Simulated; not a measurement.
CsCl-type RaOs

Method: r²SCAN, scalar-relativistic; no spin polarisation; PAW, 600 eV, 8×8×8 k-mesh, Gaussian smearing of 0.05 eV. The datasets are the program's generated set soft_2.

```xyz
2
Lattice="3.9924 0.0000 0.0000 0.0000 3.9924 0.0000 0.0000 0.0000 3.9924" Properties=species:S:1:pos:R:3 pbc="T T T"
Ra    0.0000    0.0000    0.0000
Os    1.9962    1.9962    1.9962
```

This is a trial structure made by placing the elements on a prototype's sites, so it needn't be the stable form.

At this volume the pressure is -4.4 GPa, so the search was stopped short, and this level's equilibrium lies at a smaller volume.

The cell has space group Pm-3m (read at 0.01 Å). In it the stress is -4.36, -4.36, -4.36, 0.00, 0.00, 0.00 GPa and the largest force component 0.000 eV/Å. Each change below starts from this cell, without further relaxation. Stress is in GPa, positive in compression, in the order xx, yy, zz, yz, xz, xy; energies are counted from the cell above and are free energies with the smearing's entropy, which match forces and stress in a metal.

Q: What happens when atom 1 (Ra) is moved by 0.08 Å along y?

A: The energy changes by 7.7 meV per cell, and the force on it along the shift is -0.191 eV/Å (−F/u = 2.39 eV/Å²). Stress: -4.30, -4.36, -4.30, 0.00, 0.00, 0.00.
```
atom  Fx (eV/Å)      Fy     Fz
 Ra1      0.000  -0.191  0.000
 Os2      0.000   0.191  0.000
```
In a harmonic crystal the energy would rise by −½F·u = ½ × 2.39 × 0.08² eV = 7.6 meV, which matches.

Spin–orbit coupling, which matters for such heavy elements, is left out.

Of two timed runs behind this (r2SCAN single point; inputs of 2 atoms), the shorter took 41 s of wall time and the longer 53 s, on 2 threads (processor not recorded). The program was a development build.
